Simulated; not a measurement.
Relaxed Mg2Si (antifluorite type, space group Fm-3m):

```xyz
3
Lattice="0.0000 3.1698 3.1698 3.1698 0.0000 3.1698 3.1698 3.1698 0.0000" Properties=species:S:1:pos:R:3 pbc="T T T"
Si     0.0000     0.0000     0.0000
Mg     1.5849     1.5849     1.5849
Mg     4.7548     4.7548     4.7548
```

In this cell atom 1 (Si, nearest neighbour Mg at 2.745 Å; its periodic images, 4.5 Å or more away, move with it) is moved by s along Cartesian [110], unit vector (0.707, 0.707, 0.000); all other atoms and the cell stay fixed.

All values below come from r2SCAN (plane waves to 500 eV, PAW, scalar-relativistic). k mesh 7×7×7 (Γ-centred), Fermi-Dirac smearing 0.05 eV. F∥ is the force on the atom along that direction. Mg2Si was relaxed with its symmetry unable to fall. The PAW data are the program's earlier set.

| s (Å) | F∥ (eV/Å) |
|---|---|
| -0.550 | 3.930 |
| -0.440 | 2.869 |
| -0.330 | 1.980 |
| -0.220 | 1.234 |
| -0.110 | 0.590 |
| 0.000 | 0.000 |
| 0.110 | -0.590 |
| 0.220 | -1.234 |
| 0.330 | -1.980 |
| 0.440 | -2.869 |
| 0.550 | -3.930 |

Q: What is the force constant k = d²E/ds² of this move at s = 0?

A: 5.28 eV/Å². The forces along the line at the two nearest points give (0.590 − (-0.590)) / (2·0.110) = 5.36 eV/Å²; the next pair corrects for the finite step.

(A displaced cell: forces are minus the slopes of the energy, force constants its curvatures, and phonons follow from these.)
